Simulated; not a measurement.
The relaxed structure here is a generated cell of Nb: the first start was made by placing the elements on the sites of a structure type, and the end was not matched to a known phase here, so it may be hypothetical. Known forms of Nb include space group No. 229.

One stationary structure of Nb. Space group C2/c (No. 15). Computed with r2SCAN (plane waves to 500 eV, PAW, scalar-relativistic).

Space group C2/c (No. 15); a = 5.5656 Å, b = 2.7469 Å, c = 5.4465 Å, α = 90.00°, β = 118.18°, γ = 90.00°

| atom | site | symmetry | x | y | z |
|---|---|---|---|---|---|
| Nb | 4e | 2 | 0.0000 | 0.4520 | 0.2500 |
(The calculation used a cell of 2 atoms; values per cell refer to that cell.)

```json
{
  "volume_per_atom": "18.35 Å³",
  "density": "8.41 g/cm³",
  "band_gap": "no gap (metallic)",
  "Density of states at the Fermi level": "about 1.1 states/eV/atom (0.05 eV Fermi–Dirac broadening, 19×19×10 k-mesh)",
  "shortest_distances": "Nb–Nb 2.74 Å",
  "k-mesh": "19×19×10"
}
```

Band energies at high-symmetry points (eV from the Fermi level; labels of this space group; no spin-orbit coupling), from −5 eV up to 1.6 eV:

```tsv
point	energies
Γ	-3.88 -1.44 -0.99 0.53
C	-2.80 -2.36 -1.90 -1.64 -0.64 -0.16
C2	-2.80 -2.36 -1.90 -1.64 -0.64 -0.16
Y2	-4.03 -3.93 -3.09 -1.36 1.33
M2	-3.00 -3.00 -1.65 -1.65 -0.84 -0.84
D	-2.66 -2.66 -2.07 -2.07 0.78 0.78
D2	-2.66 -2.66 -2.07 -2.07 0.78 0.78
A	-4.46 -4.46 -0.74 -0.74 -0.44 -0.44
```

No spin polarisation in the result.

The run could not lose the symmetry of its start, so the end can be a saddle point.

It was reached from a disturbed copy of a R-3m (No. 166) cell (AFLOW prototype A_hR1_166_a (A10, as in Hg)), against which it lies -0.14 eV/atom.
